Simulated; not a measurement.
TiTe₂ (CdI2 type, P-3m1), the unnamed program at the PBE level (PAW), all energies at zero smearing, with the estimated change up to a 700 eV cutoff added, with one set of potentials and settings (totals compare only within such a set). Cell of 3 atoms (1 Ti, 2 Te): -16461.691 eV.

```json
[
 {"element": "Ti", "reference phase": "P6/mmm, 3 atoms in the cell", "E (eV/atom)": "-2499.6739"},
 {"element": "Te", "reference phase": "P3_221, 3 atoms in the cell", "E (eV/atom)": "-6979.9590"}
]
```

Formation energy per atom, worked out: (-16461.691 − 1×(-2499.6739) − 2×(-6979.9590))/3 = -0.700 eV/atom (-68 kJ per mol of atoms), at 0 K, without zero-point energy or fitted corrections.

Symmetry was held in the PBE relaxation. No spin polarisation was allowed. A crystal of weakly bound layers computed without a dispersion correction: the cell and the soft elastic constants depend strongly on that. The references are the lowest solids computed at this level, not always the standard phases. Scalar-relativistic: spin–orbit coupling is off unless named, which matters more the heavier the elements.

Potentials: the later of the program's two PAW sets.
